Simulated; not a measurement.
With DFT-PBE with PAW potentials, AlAs in the wurtzite structure (P6_3mc) relaxes to a = 4.042 Å, c = 6.642 Å. Al has 4 nearest neighbours from 2.48 Å (tetrahedral); As has 4 nearest neighbours from 2.48 Å (tetrahedral). Its formation energy from the elements is -0.48 eV/atom, with no fitted shifts.

The Kohn–Sham gap is 1.69 eV (smallest direct gap 1.70 eV). The valence maximum lies at Γ and the conduction minimum on the L–M line, 26 % of the way from L (6 equivalent valleys). The electron mass is 0.19, 0.23, 2.7 mₑ (principal values).

An equation-of-state fit gives a bulk modulus of 67.0 GPa.

The workflow started from a Materials Project entry (that database holds measured and hypothetical structures alike); the Crystallography Open Database copy checked does not list it. It is not the phase usual at ambient conditions (space group No. 216). The cell was relaxed with PBE under the symmetry of its start; whether a distortion lowers the energy is not shown. The references are the lowest solids computed at this level, not always the standard phases. Scalar-relativistic: spin–orbit coupling is off unless named, which matters more the heavier the elements.

Potentials: the later of the program's two PAW sets.
